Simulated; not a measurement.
Given:

MoIr:
```yaml
crystal:
  lattice:
    - [4.45452, 0.00000, 0.00000]
    - [0.00000, 2.77341, 0.00000]
    - [0.00000, 0.00000, 4.84486]
  atoms:
    - { symbol: Mo, position: [0.25000, 0.00000, 0.82947] }
    - { symbol: Mo, position: [0.75000, 0.00000, 0.17053] }
    - { symbol: Ir, position: [0.25000, 0.50000, 0.32493] }
    - { symbol: Ir, position: [0.75000, 0.50000, 0.67507] }
```

This is the PBE-relaxed structure.

**Question.** All from DFT-PBE with PAW potentials, unless another level is named. Predict the formation energy from the elements (no fitted shifts).

**Answer.** -333 meV/atom.

**Question.** Next, the density of states at the Fermi level?

**Answer.** 0.71 states/eV per atom (mean over ±0.08 eV).

Space group Pmma. The first step of the workflow began from a Materials Project structure, measured or hypothetical; the Crystallography Open Database files this formula in space group No. 51, but the cells were not matched. Whether it is the stable phase at ambient conditions was not checked. The PBE relaxation kept the symmetry of its start; its stability against distortions is not shown here. No spin polarisation was allowed. The references are the lowest solids computed at this level, not always the standard phases. Scalar-relativistic: spin–orbit coupling is off unless named, which matters more the heavier the elements.

Potentials: the later of the program's two PAW sets.
